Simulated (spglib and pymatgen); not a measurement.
# Fe₂Si: a form to analyse

Input:

```
CELL_PARAMETERS angstrom
      3.89994     0.00000     0.00000
     -1.94997     3.37745     0.00000
      0.00000     0.00000     4.81744
ATOMIC_POSITIONS crystal
  Fe 0.33333 0.66667 0.67907
  Fe 0.66667 0.33333 0.32093
  Fe 0.00000 0.00000 0.50000
  Fe 0.00000 0.00000 0.00000
  Si 0.66667 0.33333 0.81882
  Si 0.33333 0.66667 0.18118
```

Problem. What is the symmetry of this crystal? Give space group, standard cell and sites.

Solution. Trigonal, point group -3m, Pearson symbol hP6; the primitive cell holds 6 atoms. Sites, in one of the equivalent choices of origin:

Space group P-3m1 (No. 164); a = 3.8999 Å, b = 3.8999 Å, c = 4.8174 Å, α = 90.00°, β = 90.00°, γ = 120.00°

| atom | site | symmetry | x | y | z |
|---|---|---|---|---|---|
| Fe | 2d | 3m. | 0.6667 | 0.3333 | 0.3209 |
| Fe | 1b | -3m. | 0.0000 | 0.0000 | 0.5000 |
| Fe | 1a | -3m. | 0.0000 | 0.0000 | 0.0000 |
| Si | 2d | 3m. | 0.3333 | 0.6667 | 0.1812 |

Coordinates from mp-22787 of the Materials Project (computed, not measured). Analysis: spglib and pymatgen, 0.01 Å.
